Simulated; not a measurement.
**Cd₃Ag: what symmetry allows forces and stress to be**

```
CELL_PARAMETERS angstrom
2.92980 0.00000 0.00000
-1.46490 2.53728 0.00000
0.00000 0.00000 9.68078
ATOMIC_POSITIONS crystal
Cd 0.00000 0.00000 0.50000
Cd 0.66667 0.33333 0.21582
Cd 0.66667 0.33333 0.78418
Ag 0.00000 0.00000 0.00000
```

The calculation used DFT PBEsol, scalar-relativistic, plane waves, PAW.

Settings: cutoff 420 eV, Γ-centred mesh 15×15×6 on the computed 4-atom cell, Gaussian smearing of 0.10 eV; no spin polarisation.

This distorted cell has space group P-6m2, with 12 operations.

Task: Without a calculation: in which directions can each atom feel a force?

Result: A force must be left unchanged by every operation that keeps its atom in place, so it lies in the space that those operations leave fixed. Atoms that the group maps onto each other feel forces of one size.
```csv
atom,site symmetry,operations at the site,equivalent to atom,allowed force (Cartesian)
Cd1,-6m2,12,1,none
Cd2,3m.,6,2,"along (0.00, 0.00, 1.00)"
Cd3,3m.,6,2,"along (0.00, 0.00, 1.00)"
Ag4,-6m2,12,4,none
```

That leaves 1 independent force component of 12. A relaxation in this cell that keeps the symmetry moves the atoms in these directions alone.

Task: And the stress tensor?

Result: It must be invariant under the point group, which leaves 2 independent components: yz, xz, xy vanish; xx = yy.

Task: Do the computed values obey this?

Result: Yes. Forces (eV/Å):
```
Cd1  0.000  0.000  0.000
Cd2  0.000  0.000  1.668
Cd3  0.000  0.000 -1.668
Ag4  0.000  0.000  0.000
```

Stress (GPa, compression positive, xx yy zz yz xz xy): 11.25 11.25 13.14 0.00 0.00 0.00. The program imposes the same operations on density, forces and stress, so this confirms the analysis and is no independent test of the calculation.

Timing: the PBEsol single point behind this (4 atoms in its input) took 29 s of wall time on one thread (processor not recorded). The program was a development build.
